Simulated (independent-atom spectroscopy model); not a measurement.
Simulated ion backscattering from a thin film (Rutherford cross sections with L'Ecuyer screening, mean atomic weights, no energy loss or resonances); ideal resolution, and atoms about as light as the ion give no peak. Conditions: 2 MeV ⁷Li ions, scattering angle 120°.

Problem. Which composition gives this spectrum?

```
energy (keV)  relative intensity
        1641                46.0
        1763               100.0
```

In this model the signal per atom, relative to the largest, is 0.460 for the peak at 1641, 1.00 for the peak at 1763.

A. Er₂Pd
B. Er₃Pd₂
C. ErPd₃
D. ErPd

Solution. D. Assignments: 1641 Pd, 1763 Er. Intensity over signal per atom gives Pd 46.0/0.460 ≈ 100, Er 100.0/1.00 ≈ 100, in the ratio 1 : 1.
